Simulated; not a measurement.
Relaxed YN (rock salt):

```xyz
4
Lattice="0.0000 4.9058 4.9058 2.4529 0.0000 2.4529 2.4529 2.4529 0.0000" Properties=species:S:1:pos:R:3 pbc="T T T"
N      0.0000     0.0000     0.0000
N      2.4529     4.9058     2.4529
Y      2.4529     2.4529     2.4529
Y      2.4529     4.9058     4.9058
```

The atoms are displaced by Q × the pattern below (from a DFPT mode at L = (0.5, 0.0, 0.0), largest move 1; Q in Å), at fixed cell. It is one choice among 2 degenerate patterns. (q is in reciprocal vectors of the primitive cell; the cell shown is doubled to hold the pattern.)

| atom | x | y | z |
|---|---|---|---|
| Y3 | -0.285 | 0.520 | -0.805 |
| Y4 | 0.285 | -0.520 | 0.805 |

Atoms not listed stay in place.

Computed with PBE (plane waves to 420 eV, PAW, scalar-relativistic). k mesh 6×12×12 (Γ-centred), Fermi-Dirac smearing 0.05 eV. Energies are smeared free energies. YN is run without spin polarisation. YN was relaxed with its symmetry unable to fall. The zero of ΔE is the undisplaced structure.

```json
[
 {"Q (Å)": "-0.2800", "ΔE (meV/cell)": "withheld"},
 {"Q (Å)": "-0.2333", "ΔE (meV/cell)": "320"},
 {"Q (Å)": "-0.1867", "ΔE (meV/cell)": "204"},
 {"Q (Å)": "-0.1400", "ΔE (meV/cell)": "114"},
 {"Q (Å)": "-0.0933", "ΔE (meV/cell)": "50"},
 {"Q (Å)": "-0.0467", "ΔE (meV/cell)": "13"},
 {"Q (Å)": "0.0000", "ΔE (meV/cell)": "0"},
 {"Q (Å)": "0.0467", "ΔE (meV/cell)": "13"},
 {"Q (Å)": "0.0933", "ΔE (meV/cell)": "50"},
 {"Q (Å)": "0.1400", "ΔE (meV/cell)": "114"},
 {"Q (Å)": "0.1867", "ΔE (meV/cell)": "204"},
 {"Q (Å)": "0.2333", "ΔE (meV/cell)": "320"},
 {"Q (Å)": "0.2800", "ΔE (meV/cell)": "withheld"}
]
```

**Question.** Fit an even polynomial form (powers 2, 4) to the given rows and predict ΔE at Q = -0.2800.

**Answer.** Least squares on the 11 given rows: ΔE = (5783)·Q² + (1804)·Q⁴, in meV/cell with Q in Å; root-mean-square residual 0.3 meV/cell. At -0.2800 the fit gives 464 meV/cell; the calculation gives 465 meV/cell, so the extrapolation is off by -1 (-0.2 %). The quadratic term alone would give 453 meV/cell.

(A displaced cell: forces are minus the slopes of the energy, force constants its curvatures, and phonons follow from these.)
